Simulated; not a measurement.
Lattice vibrations of Li$_{2}$AgPd at Γ

Theory: DFT PBE, scalar-relativistic, plane waves, PAW. Settings: 420 eV plane-wave cutoff, Γ-centred 18×18×6 mesh, Fermi-Dirac smearing of 0.15 eV. No spin polarisation. Phonons by linear response, acoustic sum rule imposed.

Relaxed structure:
```
Li Ag Pd
1.0
     2.86742    0.00000    0.00000
    -1.43371    2.48326    0.00000
     0.00000    0.00000    8.62540
Li Ag Pd
2 1 1
Direct
  0.33333 0.66667 0.23338
  0.66667 0.33333 0.76662
  0.00000 0.00000 0.50000
  0.00000 0.00000 0.00000
```

The cell was found from a structure generator's guess, not taken from experiment. In a metal, frequencies depend on the k mesh and the smearing, soft modes most.

Optical modes at Γ:
```csv
frequency (THz),degeneracy
1.26,2
2.80,1
5.12,2
5.41,2
10.76,1
11.41,1
```

All 9 optical modes at Γ are real: no displacement of atoms at fixed cell lowers the energy to second order. Strains and modes at other wave vectors aren't tested by this run.

Cost: the PBE phonon run behind this took 11 min (wall time) on one thread of Intel Xeon Platinum 8488C (Sapphire Rapids), with a peak memory of 2.1 GiB. The host was shared, and the program was a development build.
